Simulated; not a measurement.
One stationary structure of InP. All values below come from PBE (plane waves to 420 eV, PAW, scalar-relativistic).

```xyz
4
Lattice="4.2065 0.0000 0.0000 -2.1032 3.6429 0.0000 0.0000 0.0000 6.9051" Properties=species:S:1:pos:R:3 pbc="T T T"
In     0.0000     2.4286     0.0005
In     2.1032     1.2143     3.4530
P      0.0000     2.4286     2.5876
P      2.1032     1.2143     6.0401
```

### Question
Determine the symmetry and give the standard cell with its independent sites.

### Answer
Space group P6₃mc (No. 186); a = b = 4.2065 Å, c = 6.9051 Å, α = β = 90.00°, γ = 120.00°

| atom | site | symmetry | x | y | z |
|---|---|---|---|---|---|
| In | 2b | 3m. | 0.3333 | 0.6667 | 0.0001 |
| P | 2b | 3m. | 0.3333 | 0.6667 | 0.3747 |

This is the wurtzite type.

### Question
Give the shortest distances between elements (the closest pairs, up to four, under 3.6 Å).

### Answer
In–P 2.58 Å.

```yaml
volume_per_atom: 26.45 Å³
```

No spin polarisation in the result.

The run could not lose the symmetry of its start.

The first start was generated by placing the elements on the sites of a structure type. Materials Project lists a structure of InP in the same space group, P6₃mc (No. 186); the sites were not compared with it, nor with measured phases. Known forms of InP include space group No. 216.
